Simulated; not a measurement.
CoBi₃: reading a single point

```xyz
4
Lattice="4.5776 0.0000 0.0000 0.0000 4.5776 0.0000 0.0000 0.0000 4.5776" Properties=species:S:1:pos:R:3 pbc="T T T"
Bi    0.0000    2.2888    2.2888
Bi    2.2888    0.0000    2.2888
Bi    2.2888    2.2888    0.0000
Co    0.0000    0.0000    0.0000
```

Level: PBEsol, no spin polarisation; 420 eV; 7×7×7 Γ-centred mesh; fermi-dirac occupations (width 0.1 eV); the program, fixed geometry.

Problem. Is the cell too large or too small?

Solution. The pressure is 2.5 GPa (compression positive), so with the atoms held at these fractions the cell would first expand.

Problem. What do density and ELF say about some of the short contacts?

Solution. Bi–Bi at 3.24 Å: least valence density 0.19 e/Å³ and ELF 0.26 there. Bi–Co at 3.24 Å: least valence density 0.15 e/Å³ and ELF 0.26 there. Both are smooth PAW fields, read partly inside the augmentation spheres.

Problem. What is the formation energy?

Solution. 0.64 eV an atom against the elements' usual phases (free molecules for gases, crystals otherwise, with no correction for O₂ or N₂), so at this geometry it isn't bound against them. Relaxing would lower it.

Problem. Metal or insulator?

Solution. It is a metal, with about 3.9 states/eV a cell as the mean within 0.25 eV of the Fermi level, mostly Co d (58 %) and Bi p (27 %).

Origin: a known structure type with other elements, at an estimated volume, so it need not be a known compound. Caveats: no spin polarisation, so a magnetic state may lie lower.

Timing: the run behind this (4 atoms in its input) took 15 s of wall time on one thread (processor not recorded). The program was a development build.
